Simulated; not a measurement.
B in space group Cmce (No. 64; B on 8f) at seven volumes, DFT-r²SCAN+D4 with PAW potentials, shape and atoms relaxed at each. One row is withheld.

```tsv
V (Å³/atom)	P (GPa)
5.760	30.05
5.950	18.64
6.140	?
6.330	0.01
6.520	-7.58
6.710	-14.20
6.899	-19.98
```

### Question
Fit the shown pressures and predict the withheld one.

### Answer
P = (3/2)B₀(x^(7/2) − x^(5/2))[1 + (3/4)(B′ − 4)(x − 1)] with x = (V₀/V)^(2/3). Least squares on the six rows gives V₀ = 6.330 Å³/atom, B₀ = 270 GPa, B′ = 3.50. At V = 6.140, x = 1.0205 and P = 8.68 GPa. The run itself gave 8.69 GPa.

A made-up cell: these elements were put on the sites of a structure type; neither database checked (COD, Materials Project) lists it. It is not the phase usual at ambient conditions (space group No. 166). The cell was relaxed with r²SCAN+D4 under the symmetry of its start; whether a distortion lowers the energy is not shown.

Potentials: the later of the program's two PAW sets.
